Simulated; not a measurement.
YSi2:
```cif
data_Si2Y
_chemical_formula_sum 'Y1 Si2'
_space_group_name_H-M_alt 'P6/mmm'
_space_group_IT_number 191
_space_group_name_Hall '-P 6 2'
_cell_length_a 4.02750
_cell_length_b 4.02750
_cell_length_c 3.87554
_cell_angle_alpha 90.000
_cell_angle_beta 90.000
_cell_angle_gamma 120.000
loop_
_atom_site_label
_atom_site_type_symbol
_atom_site_symmetry_multiplicity
_atom_site_Wyckoff_symbol
_atom_site_fract_x
_atom_site_fract_y
_atom_site_fract_z
_atom_site_occupancy
Y1 Y 1 a 0.00000 0.00000 0.00000 1
Si1 Si 2 d 0.33333 0.66667 0.50000 1
```

Relaxed with LDA.

Problem. Decompose the optical modes at the zone centre into irreducible representations, and say which are infrared and Raman allowed.

Solution. Point group 6/mmm: Γ_opt = A2u + B1g + E1u + E2g. Infrared: A2u, E1u. Raman: E2g.

Problem. Assign frequencies (DFPT, plane-wave PAW LDA).

Solution. B1g 129, E1u 182, A2u 269, E2g 432 cm⁻¹.

Subscripts of B labels follow the axes of the standard setting.

Its axis ratio c/a = 0.96 departs by over 6 % from that of the usual cell of this phase: another minimum, or an error of the functional. The LDA relaxation kept the symmetry of its start. At this level the phase is mechanically unstable. No spin polarisation was allowed. As this level gives no gap, phonon frequencies hold no LO–TO term and depend on the k-mesh and smearing (Fermi–Dirac, 0.1 eV here).

Potentials: the later of the program's two PAW sets.
